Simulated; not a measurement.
A run. Input:

Input:
```yaml
crystal:
  lattice:
    - [-1.745, 1.745, 1.745]
    - [1.745, -1.745, 1.745]
    - [1.745, 1.745, -1.745]
  atoms:
    - { symbol: Li, position: [0.0, 0.0, 0.0] }
kpoints:
  mp_grid: { grid: [13, 13, 13] }
basis: { xc_grid: 2 }
hamiltonian:
  xc: pbe
  pseudopotentials: { kind: paw }
scf:
  occupations: { method: gaussian, width: 0.1 }
relax:
  f_tol: 0.02
  max_steps: 150
  cell: {}
output: { eigenvalues: true }
```

Output (shortened):

```
Pseudopotential: Li, paw, valence charge 3
Functional definition: PBE
Crystal: 1 atoms, lattice volume = 21.254 Å³
Basis set: ecut = 420 eV, 429 PW (Γ), exchange–correlation on 48×48×48 points (8 copies of the dense FFT grid, shifted against one another)
Bands: 6, of which v1, the nominal top of the filled ones, is band 2 counted from 1 (1 counted from 0)
Symmetry: 48 space group operations
Space group: Im-3m (ITA 229), of the structure as read, at distance tolerance 2.8e-5 Å
k-points: 84 of 2197
SCF iter   1: F=—  HF=-204.686577 eV  |F-HF|=—  |Δ(HF+E_count)|=         —  Δρ=1.64e-4  dr2=4.55e-6  ethr=1.77e-3  ⟨swp⟩=4.1  Hψ=3935  notcnv=0
preconditioner: auto → none
SCF iter   2: F=—  HF=-204.686577 eV  |F-HF|=—  |Δ(HF+E_count)|=   1.35e-7  Δρ=8.55e-5  dr2=1.23e-6  ethr=1.52e-7  ⟨swp⟩=2.4  Hψ=1306  notcnv=0
iter 3 did not close the SCF: its close was put off for the readings that it lacked (scf_convergence_deferred on its scf_iter line)
SCF iter   3: F=-204.686578 eV  HF=-204.686578 eV  |F-HF|=3.93e-9  |Δ(HF+E_count)|=   1.24e-6  Δρ=5.13e-6  dr2=3.44e-9  ethr=4.11e-8  ⟨swp⟩=2.0  Hψ=562  notcnv=0
iter 4 did not close the SCF: its close was put off for the readings that it lacked (scf_convergence_deferred on its scf_iter line)
SCF iter   4: F=-204.686578 eV  HF=-204.686578 eV  |F-HF|=1.79e-10  |Δ(HF+E_count)|=   3.80e-9  Δρ=8.70e-7  dr2=1.06e-10  ethr=1.15e-10  ⟨swp⟩=2.0  Hψ=603  notcnv=0
iter 5 did not close the SCF: its close was put off for the readings that it lacked (scf_convergence_deferred on its scf_iter line)
SCF iter   5: F=-204.686578 eV  HF=-204.686578 eV  |F-HF|=4.92e-12  |Δ(HF+E_count)|=  1.92e-10  Δρ=1.41e-7  dr2=2.05e-12  ethr=3.52e-12  ⟨swp⟩=2.5  Hψ=608  notcnv=0
SCF iter   6: F=-204.686578 eV  HF=-204.686578 eV  |F-HF|=2.84e-14  |Δ(HF+E_count)|=  5.29e-12  Δρ=2.53e-8  dr2=7.66e-14  ethr=1.00e-12  ⟨swp⟩=1.7  Hψ=1533  notcnv=0
SCF 1 converged in 6 iterations: F = -204.686578 eV  dr2 = 7.66e-14
relax step   1: F+E_penalty+E_count = -204.68657842 eV  Δ(F+E_penalty+E_count) = +0.000e0 eV  max|allowed force component| = 0.000e0 eV/Å  Δτ_max = 0.0000 Å  P = -0.639 GPa  Ω = 21.254 Å³  (6 SCF iters, dr2 threshold 1.00e-7 eV, accepted)
Crystal: 1 atoms, lattice volume = 20.799 Å³
Basis set: ecut = 420 eV, 381 PW (Γ), exchange–correlation on 48×48×48 points (8 copies of the dense FFT grid, shifted against one another)
iter 1 solved again at ethr=1.02e-7 eV; its pass at ethr=3.10e-3 eV (dr2=3.06e-6 eV) is discarded
SCF iter   1: F=—  HF=-204.688035 eV  |F-HF|=—  |Δ(HF+E_count)|=         —  Δρ=1.09e-4  dr2=2.90e-6  ethr=1.02e-7  ⟨swp⟩=2.0  Hψ=5281  notcnv=0
preconditioner: auto → none
SCF iter   2: F=—  HF=-204.688031 eV  |F-HF|=—  |Δ(HF+E_count)|=   4.52e-6  Δρ=5.54e-5  dr2=7.36e-7  ethr=9.67e-8  ⟨swp⟩=1.5  Hψ=547  notcnv=0
SCF iter   3: F=-204.688029 eV  HF=-204.688029 eV  |F-HF|=1.06e-10  |Δ(HF+E_count)|=   1.82e-6  Δρ=2.16e-6  dr2=3.19e-10  ethr=3.33e-9  ⟨swp⟩=1.6  Hψ=1435  notcnv=0
SCF 2 converged in 3 iterations: F = -204.688029 eV  dr2 = 3.19e-10
relax step   2: F+E_penalty+E_count = -204.68802868 eV  Δ(F+E_penalty+E_count) = -1.450e-3 eV  max|allowed force component| = 0.000e0 eV/Å  Δτ_max = 0.0000 Å  P = -0.375 GPa  Ω = 20.799 Å³  energy of the carried Pulay correction = +2.971e-6 eV  (3 SCF iters, …
Crystal: 1 atoms, lattice volume = 20.184 Å³
iter 1 solved again at ethr=2.11e-7 eV; its pass at ethr=3.10e-3 eV (dr2=6.34e-6 eV) is discarded
SCF iter   1: F=—  HF=-204.688737 eV  |F-HF|=—  |Δ(HF+E_count)|=         —  Δρ=1.62e-4  dr2=6.21e-6  ethr=2.11e-7  ⟨swp⟩=2.0  Hψ=5316  notcnv=0
preconditioner: auto → none
SCF iter   2: F=—  HF=-204.688726 eV  |F-HF|=—  |Δ(HF+E_count)|=   1.08e-5  Δρ=8.28e-5  dr2=1.58e-6  ethr=2.07e-7  ⟨swp⟩=1.4  Hψ=535  notcnv=0
SCF iter   3: F=-204.688722 eV  HF=-204.688722 eV  |F-HF|=2.60e-10  |Δ(HF+E_count)|=   3.55e-6  Δρ=3.20e-6  dr2=6.72e-10  ethr=3.33e-9  ⟨swp⟩=1.9  Hψ=1490  notcnv=0
SCF 3 converged in 3 iterations: F = -204.688722 eV  dr2 = 6.72e-10
relax step   3: F+E_penalty+E_count = -204.68872244 eV  Δ(F+E_penalty+E_count) = -6.938e-4 eV  max|allowed force component| = 0.000e0 eV/Å  Δτ_max = 0.0000 Å  P = +0.024 GPa  Ω = 20.184 Å³  energy of the carried Pulay correction = +7.081e-6 eV  (3 SCF iters, …
Crystal: 1 atoms, lattice volume = 20.184 Å³
Basis set: ecut = 420 eV, 381 PW (Γ), exchange–correlation on 40×40×40 points (8 copies of the dense FFT grid, shifted against one another)
iter 1 solved again at ethr=1.10e-10 eV; its pass at ethr=3.10e-3 eV (dr2=3.30e-9 eV) is discarded
SCF iter   1: F=—  HF=-204.688718 eV  |F-HF|=—  |Δ(HF+E_count)|=         —  Δρ=4.58e-6  dr2=6.19e-10  ethr=1.10e-10  ⟨swp⟩=3.3  Hψ=5620  notcnv=0
preconditioner: auto → none
SCF iter   2: F=—  HF=-204.688713 eV  |F-HF|=—  |Δ(HF+E_count)|=   5.35e-6  Δρ=1.96e-6  dr2=9.24e-11  ethr=2.06e-11  ⟨swp⟩=2.0  Hψ=637  notcnv=0
SCF iter   3: F=-204.688713 eV  HF=-204.688713 eV  |F-HF|=1.03e-10  |Δ(HF+E_count)|=   1.33e-9  Δρ=5.17e-7  dr2=6.13e-12  ethr=1.00e-12  ⟨swp⟩=2.2  Hψ=1519  notcnv=0
SCF 4 converged in 3 iterations: F = -204.688713 eV  dr2 = 6.13e-12
relax step   4: F+E_penalty+E_count = -204.68871298 eV  Δ(F+E_penalty+E_count) = +9.459e-6 eV  max|allowed force component| = 0.000e0 eV/Å  Δτ_max = 0.0000 Å  P = +0.025 GPa  Ω = 20.184 Å³  stress off target by 2.48e-2 GPa  SCF on the basis re-selected at …
basis re-selected at this cell: Δ(F+E_penalty+E_count) = +9.459e-6 eV, ΔP = +0.001 GPa vs the last step
SCF converged after 3 iterations
Stability not checked: this state was not tested for a lower state beside it, because too few of the mixer's solves of this state at the end of the SCF gave a …
Free energy (F): -204.688713 eV
Harris-Foulkes:  -204.688713 eV  (|F-HF|=1.03e-10)
Internal energy: -204.686572 eV  (E = F + TS)
E sigma→0 (E₀):  -204.687643 eV
Entropy (-TS):   -0.002141 eV (-2.141 meV/atom)
Fermi energy:    1.091972 eV
--- Per-component energies (eV) ---
  E_band       = -91.261075
  E_kinetic    = 21.216173
  E_local      = -132.031605  (includes V_loc(G=0)·N_el)
  E_nonlocal   = -33.242572
  E_hartree    = 39.200363
  E_xc         = -10.074275
  E_vxc        = -12.968454  (∫ρ·V_xc dr)
  E_paw        = -21.011917  (= ΣΔE_a)
  E_vpaw       = -12.635342  (= ΣTr[D̂ρ^β])
  E_aug_tail   = 0.000006  (compensation charges beyond the density's cutoff)
  E_ewald      = -68.742745
  E_smearing   = -0.002141  (= −TS)
  E_closure    = 0.000000  (closes the sum)
  Σ components = -204.688713   (vs F -204.688713, Δ=0.00e0)
  [band-id]    e_kinetic+e_local+e_nonlocal+2·e_hartree+e_vxc+e_vpaw+e_augmentation_tail = -91.261069   (vs E_band -91.261075, Δ=6.64e-6)
--- Forces (eV/Å), atoms counted from 1 ---
  atom   1  Li     0.00000000     0.00000000     0.00000000
  max |Σ_I F_I| component: 0.0 eV/Å
--- Stress (GPa, compression-positive) ---
        0.024813       0.000000       0.000000
        0.000000       0.024813       0.000000
        0.000000       0.000000       0.024813
  P = ⅓ Tr σ = 0.0248 GPa (0.248 kbar)
--- Band table (eV; the first three rows and the last of 84) ---
  k-point 0: bands = ["-45.4713", "-2.5427", "15.6878", "15.6878", "15.6878", "20.4601"]
  k-point 1: bands = ["-45.4702", "-2.4302", "14.9196", "15.1424", "15.4912", "18.9837"]
  k-point 2: bands = ["-45.4670", "-2.0927", "12.8336", "14.0987", "14.9568", "17.7330"]
  k-point 83: bands = ["-45.4386", "5.7942", "6.6470", "6.6470", "8.9057", "9.7128"]
--- Relaxed structure (3 steps of the walk, 3 accepted, 1 SCFs on fresh bases) ---
  F+E_penalty+E_count = -204.68871298 eV   max|allowed force component| = 0.000e0 eV/Å   (the final SCF, on the basis selected at the relaxed cell)
  cell:  # Å, volume = 20.1842 Å³
    - [-1.7152102398995488, 1.7152102398995488, 1.7152102398995488]
    - [1.7152102398995488, -1.7152102398995488, 1.7152102398995488]
    - [1.7152102398995488, 1.7152102398995488, -1.7152102398995488]
  atoms:
    - { symbol: Li, position: [0.0, 0.0, 0.0] }
```

Cost: very roughly 4 core-seconds on shared cores.

The cell was relaxed with PBE under the symmetry of its start.

Potentials: the later of the program's two PAW sets.

The program is a plane-wave DFT code.
